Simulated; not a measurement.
**In3GaP2: balancing the decomposition**

Theory: DFT PBE, scalar-relativistic, plane waves, PAW. Settings: cutoff 420 eV, Γ-centred meshes spaced at most about 0.3 Å⁻¹, and about 0.25 Å⁻¹ or finer for metals (2π included), Gaussian smearing. No spin polarisation.

The zero of energy is the elements' standard structures at the same level; no fitted shifts are applied. The references include black phosphorus.

Temperature and zero-point effects are left out. The reference form of P is held partly by dispersion forces, which this level lacks.

A trial structure of In3GaP2 (reached from: CeSi2Ru3 type (P6/mmm); relaxed: space group P6/mmm (No. 191), a = 6.882 Å, c = 3.821 Å) has a formation energy of 0.258 eV/atom. At its composition the lowest mixture among the elements and 7 reference phases computed alike (others may be missing) consists of these:

| phase | source | ΔE_f (eV/atom) |
| --- | --- | --- |
| In (solid) | element | -0.002 |
| GaP (F-43m) | Materials Project | -0.432 |
| InP (F-43m) | Materials Project | -0.245 |

The lowest database cell of In (-0.002) lies slightly below the reference, hence the non-zero entry.

Question: Write the balanced decomposition and find its energy per atom, per formula unit and per mole of formula units.

Answer: Balancing In, Ga and P gives In3GaP2 → 2 In + GaP + InP. The left side holds 6 atoms, and the products take 2/6 (In), 2/6 (GaP) and 2/6 (InP) of them. The mixture therefore lies at 2/6 × (-0.002) + 2/6 × (-0.432) + 2/6 × (-0.245) = -0.226 eV/atom. The reaction energy is -0.226 − (0.258) = -0.484 eV/atom. Times 6 atoms that is -2.904 eV per In3GaP2, and times 96.485 it is -280 kJ per mole of In3GaP2. Decomposition is downhill, so the trial structure is unstable against this mixture.
